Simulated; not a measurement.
## Si₃Ge₂ and its competing phases

All numbers below come from DFT PBE, scalar-relativistic, plane waves, PAW. Settings: cutoff 420 eV, Γ-centred meshes spaced at most about 0.3 Å⁻¹, and about 0.25 Å⁻¹ or finer for metals (2π included), Gaussian smearing. No spin polarisation.

Formation energies are uncorrected and refer to the elements' standard structures at the same level.

Temperature and zero-point effects are left out.

The competitors are the elements and 3 reference phases of this chemical system (from databases or known types: Si7Ge, SiGe, SiGe2), relaxed at the same level; other known phases may be missing.

The candidate was reached from: Si/Ge ordered on a cell of Si.

```xyz
5
Lattice="2.7532 0.0000 0.0000 -1.3766 2.3843 0.0000 0.0000 0.0000 12.8267" Properties=species:S:1:pos:R:3 pbc="T T T"
Si    0.0000    0.0000   10.3759
Si    0.0000    0.0000    0.0000
Si    0.0000    0.0000    2.4509
Ge    0.0000    0.0000    5.0400
Ge    0.0000    0.0000    7.7867
```

Question: Into what would it decompose?

Answer: Its formation energy is 0.326 eV/atom. The lowest competing mixture at this composition is this:

```
phase  space group   source  share of atoms  ΔE_f (eV/atom)
   Si            -  element          0.6000         -0.0007
   Ge            -  element          0.4000         -0.0032
```

The lowest database cells of Si (-0.0007) and Ge (-0.0032) lie slightly below the reference, hence the non-zero entries.

The mixture lies at -0.002 eV/atom, and the candidate lies 0.33 eV/atom above it. The candidate matches no cell in the subsets of the Crystallography Open Database and the Materials Project at hand. The margin is far too high for a likely synthesis.
